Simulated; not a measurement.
FeCo (CsCl type)

```xyz
2
Lattice="2.8451 0.0000 0.0000 0.0000 2.8451 0.0000 0.0000 0.0000 2.8451" Properties=species:S:1:pos:R:3 pbc="T T T"
Fe     0.0000     0.0000     0.0000
Co     1.4225     1.4225     1.4225
```

In each cell atom 1 (Fe, nearest neighbour Co at 2.464 Å; its periodic images, 2.8 Å or more away, move with it) moves by s·(0.000, 0.000, 1.000) (along Cartesian z), the rest being held.

Method: PBE (plane waves to 420 eV, PAW, scalar-relativistic). k mesh 13×13×13 (Γ-centred), Fermi-Dirac smearing 0.05 eV. E stands for the smeared free energy. With partly filled bands, energies and forces of such displacements shift with the k mesh and the smearing. FeCo was relaxed with its symmetry unable to fall. Relaxed FeCo ends ferromagnetic. Other magnetic orders were not checked, so this need not be the ground state. The zero of ΔE is the undisplaced structure. The last digit holds for this mesh only.

| s (Å) | ΔE (meV/cell) |
|---|---|
| -0.490 | 818.2 |
| -0.392 | 521.7 |
| -0.294 | 290.5 |
| -0.196 | withheld |
| -0.098 | 30.6 |
| 0.000 | 0.0 |
| 0.098 | 30.6 |
| 0.196 | withheld |
| 0.294 | 290.5 |
| 0.392 | 521.7 |
| 0.490 | 818.2 |

Q: Fit an even polynomial form (powers 2, 4, 6) to the given rows and predict ΔE at s = 0.196.

A: Least squares on the 9 given rows: ΔE = (3268)·s² + (1282)·s⁴ + (-2920)·s⁶, in meV/cell with s in Å; root-mean-square residual 0.46 meV/cell. At 0.196 the fit gives 127.3 meV/cell; the calculation gives 126.0 meV/cell, so the interpolation is off by 1.3 (+1.0 %). The quadratic term alone would give 125.5 meV/cell.

(For displaced atoms, the force is minus the slope of the energy, and its curvature is a force constant, which sets phonon frequencies.)
